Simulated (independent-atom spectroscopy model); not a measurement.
# LaSi₃Rh: microprobe k-ratios

Material: LaSi₃Rh, density 6.019 g/cm³ (from a DFT-relaxed cell). k-ratios are calculated against notional pure-element standards by Monte Carlo with 8000 tracks; absorption is included, secondary fluorescence is not, and H to Be give no line.

Beam 10 keV at normal incidence, take-off angle 40°.

```csv
line,mass share (%),k-ratio,k / mass fraction,escaping fraction,mean depth (nm)
La Lα,42.6,0.358,0.84,0.96,100
Si Kα,25.8,0.255,0.99,0.77,140
Rh Lα,31.6,0.285,0.90,0.88,130
```

Run: 0.36 s of CPU time on 1 thread of Intel(R) Xeon(R) Processor @ 2.60GHz (shared host), peak memory 0.87 GiB. The time includes the standards where they had not yet been cached.
